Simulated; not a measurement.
# Energy ranking of NbWCN structures

The calculation used DFT PBE, scalar-relativistic, plane waves, PAW. All cells share a 420 eV cutoff and Γ-centred k meshes spaced at most about 0.3 Å⁻¹ (about 0.25 or finer for metals, 2π included). No spin polarisation.

Formation energies are uncorrected and refer to the elements' standard structures at the same level (N₂ as a molecule).

All energies are static (0 K, no zero-point motion). Only the structures computed here compete, so a lower one can exist. These runs have no spin–orbit coupling, which can matter for W. The reference form of C is held partly by dispersion forces, which this level lacks.

Invented guesses were relaxed alike, and ends that match in structure were merged. ΔE counts from the first row. Coordination counts C or N atoms around Nb and W (for each partner element, those within 1.25 times its shortest distance or 1.15 times the sum of covalent radii, where it is the nearest in units of that sum or under 1.3). The ends were matched against large subsets of the Crystallography Open Database and the Materials Project, so a missing match doesn't prove that a structure is unreported.

| # | reached from | type and space group | atoms | Å³/atom | coordination | ΔE (meV/atom) | gap on mesh (eV) | in databases |
| --- | --- | --- | --- | --- | --- | --- | --- | --- |
| 1 | SrGaSnH type (P3m1) | P3m1 (No. 156) | 4 | 10.8 | Nb 6, W 6 | 0 | 0.00 | no match |
| 2 | EuMnPF type (P4/nmm) | P4/nmm (No. 129) | 8 | 10.7 | Nb 6, W 6 | 73 | 0.00 | no match |
| 3 | BaAgTeF type (P4/nmm), changed on relaxing | P4/mmm (No. 123) | 4 | 10.7 | Nb 6, W 6 | 154 | 0.00 | no match |
| 4 | AlSiCN type (P3m1) | P3m1 (No. 156) | 4 | 13.0 | Nb 4, W 4 | 347 | 0.00 | no match |
| 5 | SnTePbSe type (P4/mmm) | P4/mmm (No. 123) | 4 | 15.7 | Nb 2, W 2 | 2001 | 0.00 | no match |

The lowest: Space group P3m1 (No. 156), trigonal, a = 2.928 Å, c = 5.828 Å. Nb is surrounded by 3 N at 2.26 Å, 3 C at 2.26 Å, 2 W at 2.88–2.94 Å and 6 Nb at 2.93 Å; W is surrounded by 3 C at 2.18 Å, 3 N at 2.22 Å, 2 Nb at 2.88–2.94 Å and 6 W at 2.93 Å; C is surrounded by 3 W at 2.18 Å and 3 Nb at 2.26 Å; N has 3 W at 2.22 Å and 3 Nb at 2.26 Å. Its energy over the elements is −0.36 eV/atom. A negative formation energy is needed for stability but isn't enough: competing phases decide. An observed structure of this formula, if there is one, may be missing.

```yaml
crystal:
  lattice:
    - [2.92818, 0.00000, 0.00000]
    - [-1.46409, 2.53588, 0.00000]
    - [0.00000, 0.00000, 5.82832]
  atoms:
    - { symbol: Nb, position: [0.00000, 0.00000, 0.62120] }
    - { symbol: W, position: [0.00000, 0.00000, 0.12624] }
    - { symbol: C, position: [0.66667, 0.33333, 0.36300] }
    - { symbol: N, position: [0.33333, 0.66667, 0.87886] }
```

The second: Space group P4/nmm (No. 129), tetragonal, a = 4.352 Å, c = 4.512 Å. Nb has 4 N at 2.19 Å, 2 C at 2.24–2.28 Å, 4 W at 2.99 Å, 4 Nb at 3.10 Å and 4 W at 3.28 Å; W has 4 C at 2.18 Å, 2 N at 2.26 Å, 4 Nb at 2.99 Å, 4 W at 3.08 Å and 4 Nb at 3.28 Å; C is surrounded by 4 W at 2.18 Å and 2 Nb at 2.24–2.28 Å; N has 4 Nb at 2.19 Å and 2 W at 2.26 Å. Counting C or N atoms around Nb and W, the first and the second both have Nb 6, W 6. Shaken at random and relaxed again, row 1 came back. Cells without such a test can be saddle points.

```xyz
8
Lattice="4.3525 0.0000 0.0000 0.0000 4.3525 0.0000 0.0000 0.0000 4.5120" Properties=species:S:1:pos:R:3 pbc="T T T"
Nb    2.1762    0.0000    0.2028
Nb    0.0000    2.1762    4.3093
W     0.0000    0.0000    2.2560
W     2.1762    2.1762    2.2560
C     0.0000    2.1762    2.0731
C     2.1762    0.0000    2.4389
N     0.0000    0.0000    0.0000
N     2.1762    2.1762    0.0000
```

Some structure types and database cells were kept out of the candidates from the start, so a known form may be missing.
